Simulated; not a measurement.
TaSe2 in space group R-3m (No. 166; Se on 6c, Ta on 3a) under volume change, LDA in a plane-wave PAW code, shape and atoms relaxed at each volume.

```
V (Å³/atom)  E − E(relaxed) (meV/atom)     P (GPa)
-----------  -------------------------  ----------
19.058                      (withheld)  (withheld)
19.686                            12.6        3.57
20.314                             2.8        1.52
20.943                             0.0        0.00
21.571                      (withheld)  (withheld)
22.199                             7.5       -1.63
22.828                            14.4       -1.88
```

### Question
What belongs in the gaps?

### Answer

- 21.571, E − E(relaxed) (meV/atom): 2.2
- 21.571, P (GPa): -1.02
- 19.058, E − E(relaxed) (meV/atom): 31.6
- 19.058, P (GPa): 6.19

### Question
What does a third-order Birch–Murnaghan fit give for V₀, B₀ and B′?

### Answer
V₀ = 20.96 Å³/atom, B₀ = 39.5 GPa, B′ = 11.6.

The workflow started from an entry of the Crystallography Open Database (COD), which files this formula under 5 space groups. Whether it is the stable phase at ambient conditions was not checked. The LDA relaxation kept the symmetry of its start; its stability against distortions is not shown here. No spin polarisation was allowed. A crystal of weakly bound layers computed without a dispersion correction: the cell and the soft elastic constants depend strongly on that. Scalar-relativistic: spin–orbit coupling is off unless named, which matters more the heavier the elements.

Potentials: the later of the program's two PAW sets.
